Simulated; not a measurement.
Unnamed-code input:

Unnamed-code input:
```yaml
crystal:
  lattice:
    - [2.5881378247, 0.0, 0.0]
    - [0.0, 2.5881378247, 0.0]
    - [0.0, 0.0, 2.5881378247]
  atoms:
    - { symbol: Be, position: [0.0, 0.0, 0.0] }
    - { symbol: Ni, position: [0.5, 0.5, 0.5] }
kpoints:
  mp_grid: { grid: [16, 16, 16] }
hamiltonian:
  xc: r2scan
  pseudopotentials: { kind: paw }
scf:
  occupations: { method: gaussian, width: 0.1 }
relax:
  f_tol: 0.01
  max_steps: 60
  cell: { stress_tol: 0.03 }
output: { eigenvalues: true }
```

Output (shortened):

```
Relaxation: its limit of steps is 60 (relax.max_steps)
Pseudopotentials: kind: paw
Pseudopotential: Be, paw, valence charge 2
Pseudopotential: Ni, paw, valence charge 18
Functional definition: r2SCAN
Crystal: 2 atoms, lattice volume = 17.337 Å³
Basis set: ecut = 500 eV, 461 PW (Γ), exchange–correlation on 80×80×80 points (64 copies of the dense FFT grid, shifted against one another)
Bands: 14, of which v1, the nominal top of the filled ones, is band 10 counted from 1 (9 counted from 0)
Symmetry: 48 space group operations
Space group: Pm-3m (ITA 221), of the structure as read, at distance tolerance 2.6e-5 Å
k-points: 165 of 4096
PAW frozen core: Be, regenerated for the run's functional
PAW frozen core: Ni, regenerated for the run's functional
Initial wavefunctions: pseudopotential atomic-orbital guess
Eigensolver: davidson
Functional: x = r2scan, c = r2scan; τ floored in thin density (d = 2e-4 eV/Å³)
SCF iter   1: F=—  HF=-5939.507062 eV  |F-HF|=—  |Δ(HF+E_count)|=         —  Δρ=2.74e-2  dr2=9.69e-2  dr2_τ=6.97e-2  ethr=1.77e-3  ⟨swp⟩=5.0  Hψ=11782  notcnv=0
all-band conjugate gradients solve this SCF's bands
preconditioner: auto → none
SCF iter   2: F=—  HF=-5939.560663 eV  |F-HF|=—  |Δ(HF+E_count)|=   5.36e-2  Δρ=1.51e-2  dr2=1.70e-2  dr2_τ=7.27e-4  ethr=4.84e-4  ⟨swp⟩=2.3  Hψ=5308  notcnv=0  defer=17
SCF iter   3: F=—  HF=-5939.555134 eV  |F-HF|=—  |Δ(HF+E_count)|=   5.53e-3  Δρ=5.41e-3  dr2=3.98e-3  dr2_τ=1.80e-5  ethr=8.48e-5  ⟨swp⟩=2.4  Hψ=4119  notcnv=0  defer=17
SCF iter   4: F=—  HF=-5939.554456 eV  |F-HF|=—  |Δ(HF+E_count)|=   6.79e-4  Δρ=1.38e-3  dr2=1.24e-4  dr2_τ=4.24e-6  ethr=1.99e-5  ⟨swp⟩=1.2  Hψ=2368  notcnv=0  defer=17
SCF iter   5: F=—  HF=-5939.554499 eV  |F-HF|=—  |Δ(HF+E_count)|=   4.37e-5  Δρ=1.10e-3  dr2=1.27e-4  dr2_τ=9.36e-7  ethr=6.19e-7  ⟨swp⟩=2.0  Hψ=3366  notcnv=0  defer=17
SCF iter   6: F=—  HF=-5939.554494 eV  |F-HF|=—  |Δ(HF+E_count)|=   5.46e-6  Δρ=2.50e-4  dr2=5.03e-6  dr2_τ=6.42e-8  ethr=6.19e-7  ⟨swp⟩=2.2  Hψ=3041  notcnv=0  defer=17
SCF iter   7: F=—  HF=-5939.554476 eV  |F-HF|=—  |Δ(HF+E_count)|=   1.74e-5  Δρ=6.66e-5  dr2=3.47e-7  dr2_τ=8.12e-9  ethr=2.51e-8  ⟨swp⟩=1.7  Hψ=2824  notcnv=0  defer=17
SCF iter   8: F=-5939.554476 eV  HF=-5939.554476 eV  |F-HF|=7.42e-10  |Δ(HF+E_count)|=   2.32e-8  Δρ=8.12e-6  dr2=5.06e-9  dr2_τ=2.70e-10  ethr=5.00e-10  ⟨swp⟩=5.6  Hψ=10034  notcnv=0
SCF 1 converged in 8 iterations: F = -5939.554476 eV  dr2 = 5.06e-9
relax step   1: F+E_penalty+E_count = -5939.55447634 eV  Δ(F+E_penalty+E_count) = +0.000e0 eV  max|allowed force component| = 0.0 eV/Å  Δτ_max = 0.0000 Å  P = +0.046 GPa  Ω = 17.337 Å³  (8 SCF iters, dr2 threshold 1.00e-7 eV, accepted)
density extrapolation: transplant  |δρ|_rms = 3.159e-2 e/Å³  SAD shift = 2.838e-4 e/Å³
Crystal: 2 atoms, lattice volume = 17.338 Å³
Initial density: handed on by an earlier stage of this run
Initial wavefunctions: those handed on with the density
iter 1 solved again at ethr=9.61e-10 eV; its pass at ethr=3.10e-3 eV (dr2=1.92e-7 eV) is discarded
SCF iter   1: F=—  HF=-5939.554475 eV  |F-HF|=—  |Δ(HF+E_count)|=         —  Δρ=4.33e-5  dr2=2.01e-7  dr2_τ=1.11e-7  ethr=9.61e-10  ⟨swp⟩=2.4  Hψ=13990  notcnv=0
preconditioner: auto → none
SCF iter   2: F=—  HF=-5939.554476 eV  |F-HF|=—  |Δ(HF+E_count)|=   2.69e-7  Δρ=9.19e-5  dr2=9.15e-7  dr2_τ=3.15e-9  ethr=9.61e-10  ⟨swp⟩=2.0  Hψ=3881  notcnv=0  recentre
SCF iter   3: F=-5939.554475 eV  HF=-5939.554475 eV  |F-HF|=1.37e-10  |Δ(HF+E_count)|=   1.42e-7  Δρ=2.42e-6  dr2=3.01e-10  dr2_τ=9.57e-11  ethr=2.63e-11  ⟨swp⟩=4.0  Hψ=10183  notcnv=0
SCF 2 converged in 3 iterations: F = -5939.554475 eV  dr2 = 3.01e-10
relax step   2: F+E_penalty+E_count = -5939.55447546 eV  Δ(F+E_penalty+E_count) = +8.765e-7 eV  max|allowed force component| = 0.0 eV/Å  Δτ_max = 0.0000 Å  P = +0.023 GPa  Ω = 17.338 Å³  energy of the carried Pulay correction = -1.290e-6 eV  (3 SCF iters, dr2 threshold 5.27e-9 eV, accepted)
Crystal: 2 atoms, lattice volume = 17.338 Å³
Initial wavefunctions: pseudopotential atomic-orbital guess (no wavefunctions were taken with the density)
iter 1 solved again at ethr=3.35e-8 eV; its pass at ethr=3.10e-3 eV (dr2=6.70e-6 eV) is discarded
SCF iter   1: F=—  HF=-5939.554473 eV  |F-HF|=—  |Δ(HF+E_count)|=         —  Δρ=2.51e-6  dr2=3.51e-10  dr2_τ=9.89e-11  ethr=3.35e-8  ⟨swp⟩=3.1  Hψ=18744  notcnv=0
preconditioner: auto → none
SCF iter   2: F=—  HF=-5939.554475 eV  |F-HF|=—  |Δ(HF+E_count)|=   2.90e-6  Δρ=1.88e-6  dr2=3.86e-10  dr2_τ=1.56e-11  ethr=1.75e-12  ⟨swp⟩=3.4  Hψ=5108  notcnv=0
SCF iter   3: F=—  HF=-5939.554475 eV  |F-HF|=—  |Δ(HF+E_count)|=  4.59e-10  Δρ=4.93e-6  dr2=2.66e-9  dr2_τ=1.03e-11  ethr=1.75e-12  ⟨swp⟩=2.0  Hψ=3969  notcnv=0  recentre
SCF iter   4: F=-5939.554475 eV  HF=-5939.554475 eV  |F-HF|=5.46e-12  |Δ(HF+E_count)|=  3.97e-10  Δρ=2.82e-7  dr2=4.22e-12  dr2_τ=1.09e-12  ethr=1.00e-12  ⟨swp⟩=4.9  Hψ=11808  notcnv=0
SCF 3 converged in 4 iterations: F = -5939.554475 eV  dr2 = 4.22e-12
relax step   3: F+E_penalty+E_count = -5939.55447546 eV  Δ(F+E_penalty+E_count) = -2.256e-10 eV  max|allowed force component| = 0.0 eV/Å  Δτ_max = 0.0000 Å  P = +0.023 GPa  Ω = 17.338 Å³  stress off target by 2.34e-2 GPa  SCF on the basis re-selected at this cell (its energy is not comparable with the rows above)  (4 SCF iters)
basis re-selected at this cell: Δ(F+E_penalty+E_count) = -2.256e-10 eV, ΔP = +0.000 GPa vs the last step
the relaxation is at rest under the 48 symmetry operations that the run kept from its start: a minimum is not shown …
SCF converged after 4 iterations
Stability not checked (too_few_readings)
Free energy (F): -5939.554475 eV
Harris-Foulkes:  -5939.554475 eV  (|F-HF|=5.46e-12)
Internal energy: -5939.549858 eV  (E = F + TS)
E sigma→0 (E₀):  -5939.552167 eV
Entropy (-TS):   -0.004618 eV (-2.309 meV/atom)
Fermi energy:    15.178173 eV
--- Per-component energies (eV) ---
  E_band       = -349.496388
  E_kinetic    = 305.667287
  E_local      = -4064.771536  (includes V_loc(G=0)·N_el)
  E_nonlocal   = 643.407514
  E_hartree    = 1729.946283
  E_xc         = -99.011076
  E_vxc        = -141.811745  (∫ρ·V_xc dr)
  E_paw        = -1705.068443  (= ΣΔE_a)
  E_vpaw       = -561.996708  (= ΣTr[D̂ρ^β])
  E_aug_tail   = 0.000263  (compensation charges beyond the density's cutoff)
  E_vtau       = 10.115980  (kinetic-family band-sum trace: ∫τ·v_τ [+ j·A + Jᵃ·Aᵃ] dr)
  E_ewald      = -2749.408055
  E_core_change = -0.312096  (= ΣΔE_core)
  E_smearing   = -0.004618  (= −TS)
  E_closure    = 0.000000  (closes the sum)
  Σ components = -5939.554475   (vs F -5939.554475, Δ=0.00e0)
  [band-id]    e_kinetic+e_local+e_nonlocal+2·e_hartree+e_vxc+e_vpaw+e_augmentation_tail+e_vtau = -349.496379   (vs E_band -349.496388, Δ=9.33e-6)
--- Forces (eV/Å), atoms counted from 1 ---
  atom   1  Be     0.00000000     0.00000000     0.00000000
  atom   2  Ni     0.00000000     0.00000000     0.00000000
  max |Σ_I F_I| component: 0.0 eV/Å
--- Stress (GPa, compression-positive) ---
        0.023406       0.000000       0.000000
        0.000000       0.023406       0.000000
        0.000000       0.000000       0.023406
  P = ⅓ Tr σ = 0.0234 GPa (0.234 kbar)
  The stress holds the Pulay correction. Without it, at fixed plane waves, as pw.x and ABINIT print it: P = -0.0841 GPa
  The stress includes an estimate of the error left by incomplete SCF convergence (largest component  0.0000 GPa …
--- Band table (eV; the first three rows and the last of 165) ---
  k-point 0: bands = ["-92.1436", "-51.0216", "-51.0216", "-51.0216", "3.9741", "11.3920", "11.3920", "13.6887", "13.6887", "13.6887", "22.6740", "22.6740", "22.6740", "29.8565"]
  k-point 1: bands = ["-92.1434", "-51.0247", "-51.0213", "-51.0213", "4.0587", "11.3995", "11.4092", "13.6402", "13.6402", "13.6921", "22.1021", "22.8066", "22.8066", "29.8767"]
  k-point 2: bands = ["-92.1426", "-51.0337", "-51.0205", "-51.0205", "4.3105", "11.4133", "11.4582", "13.5065", "13.5065", "13.7017", "20.8039", "23.1924", "23.1924", "29.9370"]
  k-point 164: bands = ["-92.1224", "-51.0871", "-51.0871", "-51.0871", "10.1869", "10.1869", "10.1869", "14.4726", "14.4726", "21.0386", "21.0386", "21.0386", "21.5402", "21.5402"]
  band table: 14 of 14 bands, residual norms ≤ 1.0e-3 eV
--- Relaxed structure (2 steps of the walk, 2 accepted, 1 SCFs on fresh bases) ---
  F+E_penalty+E_count = -5939.55447546 eV   max|allowed force component| = 0.0 eV/Å   (the final SCF, on the basis selected at the relaxed cell)
to start a new deck from the relaxed geometry:
  cell:  # Å, volume = 17.3385 Å³
    - [2.5882335371053515, 0.0, 0.0]
    - [0.0, 2.5882335371053515, 0.0]
    - [0.0, 0.0, 2.5882335371053515]
  atoms:
    - { symbol: Be, position: [0.0, -3.7848781325963035e-40, 3.7848781325963035e-40] }
    - { symbol: Ni, position: [0.5, 0.5, 0.5] }
```

Cost: very roughly 14 core-seconds on shared cores.

The workflow started from a Materials Project entry (that database holds measured and hypothetical structures alike); the Crystallography Open Database copy checked does not list it. The cell is the ordered CsCl-type (B2) structure, in which BeNi is known as an intermetallic compound. Symmetry was held in the r²SCAN relaxation; whether a distortion lowers the energy is not shown. No spin polarisation was allowed.

Potentials: the later of the program's two PAW sets.

The unnamed code is a plane-wave DFT program.
